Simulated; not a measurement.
Computed with DFT PBE, scalar-relativistic, plane waves, PAW. Settings: cutoff 420 eV, Γ-centred meshes spaced at most about 0.3 Å⁻¹, and about 0.25 Å⁻¹ or finer for metals (2π included), Gaussian smearing. No spin polarisation.

All energies are static (0 K, no zero-point motion).

Question: Which of these relaxed structures of SrSi2Au is the lowest in energy?
A.

```cif
data_structure
_symmetry_space_group_name_H-M 'Amm2'
_symmetry_Int_Tables_number 38
_cell_length_a 4.5003
_cell_length_b 6.2266
_cell_length_c 7.2550
_cell_angle_alpha 90.000
_cell_angle_beta 90.000
_cell_angle_gamma 90.000
_cell_volume 203.29
loop_
_atom_site_label
_atom_site_type_symbol
_atom_site_symmetry_multiplicity
_atom_site_Wyckoff_symbol
_atom_site_fract_x
_atom_site_fract_y
_atom_site_fract_z
_atom_site_occupancy
Sr1 Sr 2 a 0.00000 0.50000 0.49660 1
Si1 Si 4 e 0.50000 0.67902 0.20041 1
Au1 Au 2 b 0.50000 0.50000 0.88758 1
```

B.

```cif
data_structure
_symmetry_space_group_name_H-M 'Pmmm'
_symmetry_Int_Tables_number 47
_cell_length_a 4.1930
_cell_length_b 4.7216
_cell_length_c 5.0020
_cell_angle_alpha 90.000
_cell_angle_beta 90.000
_cell_angle_gamma 90.000
_cell_volume 99.03
loop_
_atom_site_label
_atom_site_type_symbol
_atom_site_symmetry_multiplicity
_atom_site_Wyckoff_symbol
_atom_site_fract_x
_atom_site_fract_y
_atom_site_fract_z
_atom_site_occupancy
Sr1 Sr 1 e 0.00000 0.50000 0.00000 1
Si1 Si 2 s 0.50000 0.00000 0.76643 1
Au1 Au 1 c 0.00000 0.00000 0.50000 1
```

C.

```cif
data_structure
_symmetry_space_group_name_H-M 'P-6m2'
_symmetry_Int_Tables_number 187
_cell_length_a 4.9500
_cell_length_b 4.9500
_cell_length_c 5.5498
_cell_angle_alpha 90.000
_cell_angle_beta 90.000
_cell_angle_gamma 120.000
_cell_volume 117.77
loop_
_atom_site_label
_atom_site_type_symbol
_atom_site_symmetry_multiplicity
_atom_site_Wyckoff_symbol
_atom_site_fract_x
_atom_site_fract_y
_atom_site_fract_z
_atom_site_occupancy
Sr1 Sr 1 a 0.00000 0.00000 0.00000 1
Si1 Si 1 f 0.66667 0.33333 0.50000 1
Si2 Si 1 e 0.66667 0.33333 0.00000 1
Au1 Au 1 b 0.00000 0.00000 0.50000 1
```

D.

```cif
data_structure
_symmetry_space_group_name_H-M 'P4/mmm'
_symmetry_Int_Tables_number 123
_cell_length_a 4.3516
_cell_length_b 4.3516
_cell_length_c 4.4260
_cell_angle_alpha 90.000
_cell_angle_beta 90.000
_cell_angle_gamma 90.000
_cell_volume 83.81
loop_
_atom_site_label
_atom_site_type_symbol
_atom_site_symmetry_multiplicity
_atom_site_Wyckoff_symbol
_atom_site_fract_x
_atom_site_fract_y
_atom_site_fract_z
_atom_site_occupancy
Sr1 Sr 1 a 0.00000 0.00000 0.00000 1
Si1 Si 2 e 0.00000 0.50000 0.50000 1
Au1 Au 1 c 0.50000 0.50000 0.00000 1
```

Answer: B. The next of these, A, lies 117 meV/atom higher. Forms: B Pmmm; A Amm2; D P4/mmm; C P-6m2. Counting Si atoms around Au and Sr (those within 1.25 times the shortest such distance or 1.15 times the sum of covalent radii; the shortest distance is added where it exceeds 1.18 times the sum of covalent radii): B has Sr 8, Au 4; A has Sr 8, Au 4; D has Sr 8, Au 8 from 3.1 Å; C has Sr 3, Au 3. B holds Si–Si pairs (shortest 2.34 Å); A holds Si–Si pairs (shortest 2.23 Å) (bonds between like non-metal atoms; other contacts aren't counted). All come from invented guesses.

Spin–orbit coupling, which can matter for Au, is left out. Cells relaxed within their symmetry can be saddle points. Some candidate types were left out of the draw beforehand, so a known form may be missing.
